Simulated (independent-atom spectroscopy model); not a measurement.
## Ion backscattering of Rb₂AgBiCl₆

Material: Rb₂AgBiCl₆, density 3.763 g/cm³ (from a DFT-relaxed cell). Calculated for a thin film: kinematic factor at the mean atomic weight, Rutherford cross section in the laboratory frame with L'Ecuyer screening, area = atoms × cross section. Energy loss, isotope splitting and nuclear resonances are left out, resolution is ideal, and atoms about as light as the ion give no peak.

Conditions: 1.5 MeV ⁴He ions, scattering angle 160°.

```csv
energy (keV),assignment,relative intensity,kinematic factor,cross section (b/sr)
966,Cl,25.1,0.6441,0.689
1251,Rb,40.2,0.8338,3.31
1299,Ag,32.4,0.8659,5.33
1393,Bi,100.0,0.9284,16.5
```

Question: How do the shares of the listed intensity compare with the atomic fractions?

Answer: Bi: 50.6 % of the intensity, 10.0 % of the atoms; Rb: 20.3 % of the intensity, 20.0 % of the atoms; Ag: 16.4 % of the intensity, 10.0 % of the atoms; Cl: 12.7 % of the intensity, 60.0 % of the atoms. The Rutherford cross section grows roughly as Z².
